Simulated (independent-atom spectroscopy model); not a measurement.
# Photoelectron survey of Mn₂V₂O₇

Material: Mn₂V₂O₇, density 3.803 g/cm³ (from a cell in the Crystallography Open Database). Peak areas are calculated for a homogeneous solid (computed cross sections, dipole angular factors, TPP-2M paths, tabulated binding energies of the elements, no chemical shifts). The TPP-2M gap parameter is set to 0, which shortens the paths if the solid is an insulator. Listed are full shells bound by more than 14 eV, with kinetic energy above 150 eV and area above 1 % of the strongest (a doublet is listed only if both partners pass the cuts on binding and kinetic energy, and then whole if its stronger partner passes 1 %); Auger lines and the 2s levels of N, O and F are left out, and shallow levels are bands in real solids.

Input settings:

```yaml
task: "xps"
elements: ["Mn", "V", "O"]
counts: [2, 2, 7]
density: 3.803   # g/cm^3
photon_energy: 1486.7   # eV
source_analyser_angle: 54.7   # deg
valence_electrons: 66
tpp_gap_parameter: 0.0   # eV
```

Conditions: photon energy 1486.7 eV, 54.7° between source and analyser.

```
binding energy (eV)  assignment  relative intensity
               37.2        V 3p                13.3
               47.2       Mn 3p                19.0
               66.3        V 3s                 7.1
               82.3       Mn 3s                 8.9
              512.1     V 2p3/2                61.8
              519.8     V 2p1/2                31.7
              532.0        O 1s               100.0
              626.7        V 2s                32.7
              638.7    Mn 2p3/2                79.8
              649.9    Mn 2p1/2                40.9
              769.1       Mn 2s                33.9
```
